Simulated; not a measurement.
InHO2:
```
InHO2
1.0
    4.51081     0.00000     0.00000
    0.00000     5.26519     0.00000
    0.00000     0.00000     3.28164
In H O
2 2 4
Direct
  0.50000   0.50000   0.50000
  0.00000   0.00000   0.00000
  0.50000   0.00000   0.50000
  0.00000   0.50000   0.00000
  0.28002   0.87011   0.50000
  0.71998   0.12989   0.50000
  0.78002   0.62989   0.00000
  0.21998   0.37011   0.00000
```

Relaxed with HSE06.

### Question
Give charges and volumes of the independent atoms from Bader basins, plane-wave PAW HSE06.

### Answer


| atom | Bader charge (e) | Bader volume (Å³) |
|---|---|---|
| In1 | +1.99 | 11.6 |
| H3 | +0.65 | 1.1 |
| O5 | -1.32 | 13.1 |

Space group Pnnm. The workflow started from a Materials Project entry (that database holds measured and hypothetical structures alike); the Crystallography Open Database copy checked does not list it. COD files the formula under space group No. 31, so this cell is another polymorph or a model. Its standing as an ambient phase is unchecked. The cell was relaxed with HSE06 under the symmetry of its start; whether a distortion lowers the energy is not shown.

Potentials: the later of the program's two PAW sets.
